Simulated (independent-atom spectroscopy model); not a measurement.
Simulated: specular X-ray reflectivity by Parratt recursion with Névot-Croce roughness and Henke factors; no beam divergence or background; θ is the grazing angle of incidence, not 2θ. Photon energy 10000 eV (λ = 1.2398 Å).

Question: A film of Sc lies on GaAs (density 5.32 g/cm³, roughness 0.85 nm). What thickness, density and surface roughness give this curve?

(θ (°), log₁₀ R): (0.090, -0.02), (0.130, -0.04), (0.170, -0.07), (0.210, -0.30), (0.250, -0.52), (0.290, -1.78), (0.330, -2.01), (0.370, -1.79), (0.410, -2.34), (0.450, -3.12), (0.490, -2.52), (0.530, -2.62), (0.570, -3.29), (0.610, -3.39), (0.650, -3.06), (0.690, -3.25), (0.730, -3.86), (0.770, -3.72), (0.810, -3.53), (0.850, -3.76), (0.890, -4.22), (0.930, -4.06), (0.970, -3.95), (1.010, -4.18), (1.050, -4.50), (1.090, -4.37), (1.130, -4.32), (1.170, -4.53), (1.210, -4.76), (1.250, -4.68), (1.290, -4.67), (1.330, -4.85), (1.370, -5.01), (1.410, -4.97), (1.450, -4.99), (1.490, -5.14), (1.530, -5.25), (1.570, -5.25), (1.610, -5.29), (1.650, -5.41), (1.690, -5.50), (1.730, -5.52), (1.770, -5.57), (1.810, -5.67), (1.850, -5.75), (1.890, -5.78), (1.930, -5.84), (1.970, -5.93), (2.010, -6.00), (2.050, -6.05)

Answer: The curve was made with thickness 22.3 nm, density 2.97 g/cm³ and roughness 0.37 nm. In a fit the fringe spacing fixes the thickness, the fringe contrast the density (the film is lighter than the substrate, whose critical angle can dominate), and the decay at high angle the roughness. Three successive clear minima on this grid, from 1.05° to 1.37°, give λ/(2Δsin θ) ≈ 22 nm without a refraction correction.
